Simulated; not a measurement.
hypothetical Pt (diamond)

```yaml
crystal:
  lattice:
    - [0.00000, 2.84413, 2.84413]
    - [2.84413, 0.00000, 2.84413]
    - [2.84413, 2.84413, 0.00000]
  atoms:
    - { symbol: Pt, position: [0.25000, 0.25000, 0.25000] }
    - { symbol: Pt, position: [0.00000, 0.00000, 0.00000] }
```

Two coordinates are scanned: the volume, and the ratio of the stretch along z (the conventional c axis) to the stretch across it. Atoms keep their fractional coordinates.

Computed with PBEsol (plane waves to 420 eV, PAW, scalar-relativistic). k mesh 14×14×14 (Γ-centred), Fermi-Dirac smearing 0.05 eV. Compression counts positive. With partly filled bands, the response to shear is sensitive to the k mesh, so small differences along c/a are uncertain. Pt is run without spin polarisation. Pt was placed on the diamond prototype; in this space group it isn't among the measured cells at hand, so it is a hypothetical phase, unless it forms under other conditions; the measured ambient cells at hand have space group No. 225. Pt was relaxed with its symmetry unable to fall, and the cubic cell isn't a minimum: the scan's lowest energy lies at its edge, at (c/a)/(c/a)₀ = 0.880. Spin-orbit coupling is left out, though Pt is heavy.

At one point of the scan the stress tensor (GPa) is:

```
    7.1      0.0      0.0
    0.0      7.1      0.0
    0.0      0.0      2.2
```

Q: Which point is it?
(A) V/V₀ = 0.987, (c/a)/(c/a)₀ = 0.920
(B) V/V₀ = 0.960, (c/a)/(c/a)₀ = 0.920
(C) V/V₀ = 0.973, (c/a)/(c/a)₀ = 1.120
(D) V/V₀ = 0.960, (c/a)/(c/a)₀ = 1.040

A: B, V/V₀ = 0.960, (c/a)/(c/a)₀ = 0.920

(A scan under strain: stresses follow from slopes of the energy per volume, elastic moduli from its curvatures.)
